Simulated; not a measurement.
W$_{2}$CS$_{2}$:
```yaml
crystal:
  lattice:
    - [3.26608, 0.00000, 0.00000]
    - [-1.63304, 2.82851, 0.00000]
    - [0.00000, 0.00000, 37.00000]
  atoms:
    - { symbol: S, position: [0.33333, 0.66667, 0.42840] }
    - { symbol: W, position: [0.66667, 0.33333, 0.47166] }
    - { symbol: C, position: [0.00000, 0.00000, 0.50000] }
    - { symbol: W, position: [0.33333, 0.66667, 0.52834] }
    - { symbol: S, position: [0.66667, 0.33333, 0.57160] }
```
The layer is periodic in x and y and isolated along z.

Relaxed with r²SCAN+D4.

Problem. All from the unnamed program at the r²SCAN+D4 level (PAW), unless another level is named. Give the electronic character.

Solution. metallic.

Problem. What about the gap with spin–orbit coupling?

Solution. none.

Problem. What about the work function?

Solution. 5.27 eV.

Space group P-3m1 (M2XT2 MXene (fcc sites)-type). The layer was typed in or built on a layer type; whether it exists free-standing was not checked. The cell was relaxed with r²SCAN+D4 under the symmetry of its start; its stability against distortions is not shown here. The run is not spin-polarised. Scalar-relativistic: spin–orbit coupling is off unless named, which matters more the heavier the elements.

Potentials: the later of the program's two PAW sets.
